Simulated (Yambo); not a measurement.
Consider the following.

```
CELL_PARAMETERS angstrom
      4.71166     0.00000     0.00000
      0.00000     4.71166     0.00000
      0.00000     0.00000     4.71166
ATOMIC_POSITIONS crystal
  N  0.50000 0.50000 0.50000
  P  0.00000 0.00000 0.00000
  Ca 0.50000 0.00000 0.50000
  Ca 0.00000 0.50000 0.50000
  Ca 0.50000 0.50000 0.00000
```

Workflow: PBEsol (Quantum ESPRESSO, PseudoDojo norm-conserving, 84 Ry, without SOC), then G0W0 in Yambo (4×4×4 Γ-centred k mesh, 152 bands and a 7 Ry block in the screening, 152 bands in G with the Bruneval-Gonze terminator, plasmon pole fitted at 27.2 eV).

Problem. Give the PBEsol and G0W0 gaps between the band edges found on this mesh, and say where the edges lie.

Solution. Edges: Γ → Γ. PBEsol: 0.76 eV; G0W0: 1.65 eV. Convergence of the G0W0 settings was not tested. The cell is held in this high symmetry; tilts and polar distortions were not searched.

Geometry of the Materials Project entry, not relaxed at this level.
